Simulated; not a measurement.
ZnF2:
```yaml
crystal:
  lattice:
    - [4.67324, 0.00000, 0.00000]
    - [0.00000, 5.65988, 0.00000]
    - [0.00000, 0.00000, 5.13896]
  atoms:
    - { symbol: Zn, position: [0.50000, 0.66178, 0.75000] }
    - { symbol: Zn, position: [0.50000, 0.33822, 0.25000] }
    - { symbol: Zn, position: [0.00000, 0.83822, 0.25000] }
    - { symbol: Zn, position: [0.00000, 0.16178, 0.75000] }
    - { symbol: F, position: [0.73144, 0.61227, 0.08045] }
    - { symbol: F, position: [0.26856, 0.38773, 0.91955] }
    - { symbol: F, position: [0.76856, 0.88773, 0.58045] }
    - { symbol: F, position: [0.23144, 0.11227, 0.41955] }
    - { symbol: F, position: [0.23144, 0.88773, 0.91955] }
    - { symbol: F, position: [0.76856, 0.11227, 0.08045] }
    - { symbol: F, position: [0.26856, 0.61227, 0.41955] }
    - { symbol: F, position: [0.73144, 0.38773, 0.58045] }
```

Relaxed with r²SCAN.

### Question
Give charges and volumes of the independent atoms from Bader basins, DFT-r²SCAN with PAW potentials.

### Answer


| atom | Bader charge (e) | Bader volume (Å³) |
|---|---|---|
| Zn1 | +1.53 | 8.6 |
| F5 | -0.77 | 12.7 |

Space group Pbcn. The workflow started from a Materials Project entry (that database holds measured and hypothetical structures alike); the Crystallography Open Database copy checked does not list it. COD files the formula under space group No. 136, so this cell is another polymorph or a model. Whether it is the stable phase at ambient conditions was not checked. The r²SCAN relaxation kept the symmetry of its start; its stability against distortions is not shown here.

Potentials: the later of the program's two PAW sets.
